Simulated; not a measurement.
InF3:
```cif
data_F18In6
_chemical_formula_sum 'In6 F18'
_space_group_name_H-M_alt 'R-3c :H'
_space_group_IT_number 167
_space_group_name_Hall '-R 3 2"c'
_cell_length_a 5.30400
_cell_length_b 5.30400
_cell_length_c 14.59386
_cell_angle_alpha 90.000
_cell_angle_beta 90.000
_cell_angle_gamma 120.000
loop_
_atom_site_label
_atom_site_type_symbol
_atom_site_symmetry_multiplicity
_atom_site_Wyckoff_symbol
_atom_site_fract_x
_atom_site_fract_y
_atom_site_fract_z
_atom_site_occupancy
In1 In 6 b 0.00000 0.00000 0.00000 1
F1 F 18 e 0.36790 0.36790 0.25000 1
```
(The calculation used a cell of 8 atoms; values per cell refer to that cell.)

Relaxed with r²SCAN.

### Question
Decompose the optical modes at the zone centre into irreducible representations, and say which are infrared and Raman allowed.

### Answer
Point group -3m: Γ_opt = A1g + 2A1u + 2A2g + 2A2u + 3Eg + 4Eu. Infrared: A2u, Eu. Raman: A1g, Eg.

### Question
Assign frequencies (DFPT, r²SCAN (plane waves, PAW); without the LO–TO term).

### Answer
Eg 117, Eu 122, Eu 152, A2u 156, A1u 158, A1g 225, A2g 225, Eg 268, Eu 298, A1u 310, Eg 414, A2u 514, Eu 517, A2g 597 cm⁻¹.

The first step of the workflow began from a Materials Project structure, measured or hypothetical; the Crystallography Open Database files this formula in space group No. 167, but the cells were not matched. Whether it is the stable phase at ambient conditions was not checked. The r²SCAN relaxation kept the symmetry of its start; its stability against distortions is not shown here.

Potentials: the later of the program's two PAW sets.
